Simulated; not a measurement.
Data:

Mn3SiN:
```yaml
crystal:
  lattice:
    - [3.67666, 0.00000, 0.00000]
    - [0.00000, 3.67666, 0.00000]
    - [0.00000, 0.00000, 3.67666]
  atoms:
    - { symbol: Si, position: [0.00000, 0.00000, 0.00000] }
    - { symbol: N, position: [0.50000, 0.50000, 0.50000] }
    - { symbol: Mn, position: [0.50000, 0.50000, 0.00000] }
    - { symbol: Mn, position: [0.50000, 0.00000, 0.50000] }
    - { symbol: Mn, position: [0.00000, 0.50000, 0.50000] }
```
The run is spin-polarised; directions of the spins, atom by atom: 0 0 ↑ ↑ ↑.

This is the PBEsol-relaxed structure.

Problem. All from the unnamed program at the PBEsol level (PAW), unless another level is named. Give the electronic character.

Solution. metallic (no gap).

Problem. What about the formation energy from the elements (no fitted shifts)?

Solution. -0.41 eV/atom.

Problem. What about the density of states at the Fermi level?

Solution. 0.95 states/eV per atom (mean over ±0.08 eV).

Space group Pm-3m (anti-perovskite). The start of the workflow was typed in or built on a structure type; neither database checked (COD, Materials Project) lists it. Its standing as an ambient phase is unchecked. The cell was relaxed with PBEsol under the symmetry of its start; whether a distortion lowers the energy is not shown. Spin order of the final state: ferromagnetic, chosen from 4 collinear starts compared on coarse meshes (ties went to the first, and starts can fall back to one state), not a proven ground state. The volume moved by -19 % from the start of the relaxation. No Hubbard U is applied. The references are the lowest solids computed at this level, not always the standard phases (solids in place of the gases).

Potentials: the later of the program's two PAW sets.
